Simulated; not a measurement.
CaTiHO$_{2}$:
Space group P4/mmm (No. 123); a = b = 3.898 Å, c = 3.532 Å, α = β = γ = 90.00°

```
atom  site  symmetry       x       y       z
----  ----  --------  ------  ------  ------
Ca      1d     4/mmm  0.5000  0.5000  0.5000
Ti      1a     4/mmm  0.0000  0.0000  0.0000
O       2f      mmm.  0.0000  0.5000  0.0000
H       1b     4/mmm  0.0000  0.0000  0.5000
```

Relaxed at zero pressure with PBEsol in a plane-wave PAW code.

Task: The volume is raised by 9 % and shape and atoms relax at that volume. What pressure results, and how do the axes share the change?

Result: -9.9 GPa; a 2.0 %, b 2.0 %, c 4.7 %; the energy rises by 32 meV/atom.

The new structure:
Space group P4/mmm (No. 123); a = 3.977 Å, b = 3.977 Å, c = 3.699 Å, α = 90.00°, β = 90.00°, γ = 90.00°

```csv
atom,site,symmetry,x,y,z
Ca,1d,4/mmm,0.5000,0.5000,0.5000
Ti,1a,4/mmm,0.0000,0.0000,0.0000
O,2f,mmm.,0.0000,0.5000,0.0000
H,1b,4/mmm,0.0000,0.0000,0.5000
```

The phase is kept; no other phase was compared at this pressure.

The start of the workflow was typed in or built on a structure type; neither database checked (COD, Materials Project) lists it. Whether it is the stable phase at ambient conditions was not checked. The PBEsol relaxation kept the symmetry of its start; its stability against distortions is not shown here. The workflow began spin-polarised and lost its moments. The cell computed holds one magnetic atom, so no antiferromagnetic order was within reach.

Potentials: the earlier of the program's two PAW sets. The files were generated under PBE; for other functionals the program regenerates the frozen cores, and for LDA and PBEsol the local potential too.
